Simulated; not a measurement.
Data:

LaBi:
```
CELL_PARAMETERS angstrom
      0.00000     3.33032     3.33032
      3.33032     0.00000     3.33032
      3.33032     3.33032     0.00000
ATOMIC_POSITIONS crystal
  La 0.50000 0.50000 0.50000
  Bi 0.00000 0.00000 0.00000
```

This is the PBE-relaxed structure.

Task: All from the unnamed program at the PBE level (PAW), unless another level is named. Give the density of states at the Fermi level.

Result: 0.10 states/eV per atom (mean over ±0.08 eV).

Task: And the formation energy from the elements (no fitted shifts)?

Result: -1.06 eV/atom.

Space group Fm-3m (rock salt). The first step of the workflow began from a Materials Project structure, measured or hypothetical; the Crystallography Open Database files this formula in space group No. 225, but the cells were not matched. Its standing as an ambient phase is unchecked. The PBE relaxation kept the symmetry of its start; whether a distortion lowers the energy is not shown. The references are the lowest solids computed at this level, not always the standard phases. Spin–orbit coupling is left out wherever it is not named.

Potentials: the later of the program's two PAW sets.
